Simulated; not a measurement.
CuAu-type ThMg

The computed numbers are results of r²SCAN, scalar-relativistic (no spin polarisation) in a plane-wave PAW code at 500 eV, 10×10×8 k-mesh, Gaussian smearing of 0.05 eV; PAW files: the program's generated set soft_2.

```cif
data_structure
_symmetry_space_group_name_H-M 'P4/mmm'
_symmetry_Int_Tables_number 123
_cell_length_a 3.3608
_cell_length_b 3.3608
_cell_length_c 5.0233
_cell_angle_alpha 90.000
_cell_angle_beta 90.000
_cell_angle_gamma 90.000
_cell_volume 56.74
loop_
_atom_site_label
_atom_site_type_symbol
_atom_site_symmetry_multiplicity
_atom_site_Wyckoff_symbol
_atom_site_fract_x
_atom_site_fract_y
_atom_site_fract_z
_atom_site_occupancy
Th1 Th 1 a 0.00000 0.00000 0.00000 1
Mg1 Mg 1 d 0.50000 0.50000 0.50000 1
```

This is a trial structure made by placing the elements on a prototype's sites, so it needn't be the stable form.

The cell above was scaled in volume, and shape and atoms were relaxed at each volume within its symmetry. Energies are counted from the cell above.

```tsv
V (Å³/atom)	ΔE (meV/atom)	P from the stress (GPa)
27.235	7.14	2.17
27.802	1.62	1.02
28.370	0.00	0.00
28.937	1.75	-0.95
29.504	6.69	-1.82
30.355	19.40	-2.98
```

Do the energies and the pressures agree? Compare −ΔE/ΔV between neighbouring points (1 meV/Å³ = 0.1602 GPa) with the mean of their pressures.

```json
{"interval (Å³/atom)": "27.23 to 27.80", "−ΔE/ΔV (GPa)": "1.6", "mean P (GPa)": "1.6"}
{"interval (Å³/atom)": "27.80 to 28.37", "−ΔE/ΔV (GPa)": "0.5", "mean P (GPa)": "0.5"}
{"interval (Å³/atom)": "28.37 to 28.94", "−ΔE/ΔV (GPa)": "-0.5", "mean P (GPa)": "-0.5"}
{"interval (Å³/atom)": "28.94 to 29.50", "−ΔE/ΔV (GPa)": "-1.4", "mean P (GPa)": "-1.4"}
{"interval (Å³/atom)": "29.50 to 30.36", "−ΔE/ΔV (GPa)": "-2.4", "mean P (GPa)": "-2.4"}
```
They differ by 0.05 GPa at most.

What do the two routes give for V0, B0 and B0′?

A third-order Birch–Murnaghan fit of the energies: V0 = 28.35 Å³/atom, B0 = 49 GPa, B0′ = 3.8. A polynomial of P in ln V, with B = −dP/d ln V at P = 0: V0 = 28.37 Å³/atom, B0 = 49 GPa, B0′ = 3.6.

B0·V0 = 49.0 GPa × 28.35 Å³ = 8.67 eV/atom sets the scale: near the minimum ΔE ≈ ½ B0 V0 x², with x = V/V0 − 1, and a pressure of 0.5 GPa squeezes the volume by about 1 %. At the ends of the curve: x = −3.9 % predicts 6.7 meV/atom and the run gives 7.1; x = +7.1 % predicts 21.7 meV/atom and the run gives 19.4. Compression costs more and expansion less than the parabola says, since the crystal stiffens as it shrinks; B0′ measures that.

No spin–orbit coupling, a notable omission for heavy elements. The run is a metal.

Wall-clock times with 2 atoms in the input, where recorded: r2SCAN fixed-volume relaxation (5 runs), 16 to 32 s each; r2SCAN single point, 27 s. They ran on 2 threads (processor not recorded). This isn't a like-for-like benchmark. The program was a development build.
